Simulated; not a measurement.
Nb3Au (A15, Cr3Si type)

```
CELL_PARAMETERS angstrom
      5.23550     0.00000     0.00000
      0.00000     5.23550     0.00000
      0.00000     0.00000     5.23550
ATOMIC_POSITIONS crystal
  Nb 0.50000 0.25000 0.00000
  Nb 0.50000 0.75000 0.00000
  Nb 0.25000 0.00000 0.50000
  Nb 0.75000 0.00000 0.50000
  Nb 0.00000 0.50000 0.25000
  Nb 0.00000 0.50000 0.75000
  Au 0.50000 0.50000 0.50000
  Au 0.00000 0.00000 0.00000
```

The slice is a {100} plane (indices of the conventional cell) through the point (0.500, 0.750, 0.000) (fractional), spanned by u = [100] and v = [010] in vectors of this cell: u (5.24 Å) and v (5.24 Å, at 90° to u). It covers one period; positions are fractions (u, v).

All values below come from PBE (plane waves to 420 eV, PAW, scalar-relativistic). k mesh 9×9×9. Inside the PAW spheres the values are not all-electron values, and peaks at nuclei hang on which shells count as valence. Nb3Au is run without spin polarisation. Nb3Au was relaxed with its symmetry unable to fall. Spin-orbit coupling is left out, though Au is heavy.

Problem. What is the valence density on the shortest Nb–Nb line in this plane (2.62 Å), at its midpoint?

Solution. 0.45 e/Å³.

Problem. What is the ELF at the midpoint of the shortest Nb–Nb line in this plane (2.62 Å)?

Solution. 0.30.

Problem. Sketch the electrostatic potential energy of an electron, from the cell's mean on this plane as a map.

Solution. 
| v \ u | 0.00 | 0.12 | 0.25 | 0.38 | 0.50 | 0.62 | 0.75 | 0.88 |
|---|---|---|---|---|---|---|---|---|
| 0.92 | x | x | 9.6 | 11.8 | 10.0 | 11.8 | 9.6 | x |
| 0.83 | x | <4.0 | 11.7 | 9.8 | 6.4 | 9.8 | 11.7 | <4.0 |
| 0.75 | 4.4 | 8.8 | 12.6 | 8.8 | 4.4 | 8.8 | 12.6 | 8.8 |
| 0.67 | x | <4.0 | 11.7 | 9.8 | 6.4 | 9.8 | 11.7 | <4.0 |
| 0.58 | x | x | 9.6 | 11.8 | 10.0 | 11.8 | 9.6 | x |
| 0.50 | x | x | 8.3 | 11.8 | 9.6 | 11.8 | 8.3 | x |
| 0.42 | x | x | 8.9 | 4.5 | x | 4.5 | 8.9 | x |
| 0.33 | x | <4.0 | 9.6 | x | x | x | 9.6 | <4.0 |
| 0.25 | 4.4 | 8.3 | 9.6 | x | x | x | 9.6 | 8.3 |
| 0.17 | x | <4.0 | 9.6 | x | x | x | 9.6 | <4.0 |
| 0.08 | x | x | 8.9 | 4.5 | x | 4.5 | 8.9 | x |
| 0.00 | x | x | 8.3 | 11.8 | 9.6 | 11.8 | 8.3 | x |

Values: electrostatic potential energy of an electron, from the cell's mean, in eV. Points within 1 Å of a nucleus are blanked (x), as the pseudised field means little there. Values under 4 eV are set to 4. The zero, the cell's mean, hangs on the PAW cores.
